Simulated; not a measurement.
Is this ScSi2 stable against decomposition?

Theory: DFT PBE, scalar-relativistic, plane waves, PAW. Settings: cutoff 420 eV, Γ-centred meshes spaced at most about 0.3 Å⁻¹, and about 0.25 Å⁻¹ or finer for metals (2π included), Gaussian smearing. No spin polarisation.

Energies over the elements count from the elements' standard structures at the same level, with no fitted energy shifts.

Temperature and zero-point effects are left out.

The competitors are the elements and 3 reference phases of this chemical system (from databases or known types: Sc5Si3, ScSi, ScSi2), relaxed at the same level; other known phases may be missing.

The candidate was reached from: random sheet. This is a two-dimensional sheet: the third axis spans vacuum and isn't periodic.

```yaml
crystal:
  periodic: [true, true, false]
  lattice:
    - [3.65548, 0.00000, 0.00000]
    - [-1.82774, 3.16573, 0.00000]
    - [0.00000, 0.00000, 30.25061]
  atoms:
    - { symbol: Sc, position: [0.00000, 0.00000, 0.35184] }
    - { symbol: Si, position: [0.66667, 0.33333, 0.29324] }
    - { symbol: Si, position: [0.00000, 0.00000, 0.25819] }
```

Question: Where does it stand against these competitors?

Answer: Not stable. Its formation energy is 0.362 eV/atom. The lowest competing mixture at this composition is this:

```
phase    space group             source  share of atoms  ΔE_f (eV/atom)
   Si              -            element          0.3333         -0.0007
 ScSi  Cmcm (No. 63)  Materials Project          0.6667          -0.839
```

The lowest database cell of Si (-0.0007) lies slightly below the reference, hence the non-zero entry.

The mixture lies at -0.560 eV/atom, and the candidate lies 0.92 eV/atom above it. The rivals are bulk phases, so the margin includes the cost of making a free sheet. It holds Si–Si nets (shortest 2.36 Å).
